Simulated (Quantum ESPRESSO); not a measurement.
LiBH$_{4}$, space group P6₃mc (No. 186):

```
LiBH4
1.0
    4.22379     0.00000     0.00000
   -2.11190     3.65791     0.00000
    0.00000     0.00000     7.34592
Li B H
2 2 8
Cartesian
  0.00000   2.43861   0.82806
  2.11189   1.21931   4.50102
  0.00000   2.43861   3.93654
  2.11189   1.21931   0.26358
  0.00000   2.43861   2.71826
  2.11189   1.21931   6.39122
  0.00000   1.28659   4.34959
  3.10957   0.64330   0.67663
  0.99767   3.01462   4.34959
  2.11189   2.37132   0.67663
 -0.99768   3.01462   4.34959
  1.11422   0.64330   0.67663
```
The cell was made here from a computed Materials Project entry: strained by -1 % along the unique axis and by +0.5 % across it, atoms relaxed (PBE without dispersion, pw.x of a modified build of Quantum ESPRESSO, symmetry kept). The parent is LiBH4 in P6₃mc; whether this form has been observed was not checked. Stability against distortions was not tested.

| site | Wyckoff letter | site symmetry |
|---|---|---|
| Li | b | 3m |
| B | b | 3m |
| H1 | b | 3m |
| H2 | c | m |

Cores are frozen. Against all-electron runs on small test molecules, this scheme's |Vzz| missed by −3 to +1 % on H.

Question: Where does symmetry force the field gradient to vanish or to be axial, and what does a PBE PAW density (pw.x of Quantum ESPRESSO, JTH datasets) with the all-electron reconstruction of Petrilli and co-workers give?

Answer: 
| site | by symmetry | Vzz (a.u.) | η_Q |
|---|---|---|---|
| Li | axial, η = 0 (an axis of order 3 or more) | under 0.02 | – |
| B | axial, η = 0 (an axis of order 3 or more) | under 0.02 | – |
| H1 | axial, η = 0 (an axis of order 3 or more) | 0.221 | 0.00 |
| H2 | η is free | 0.174 | 0.17 |
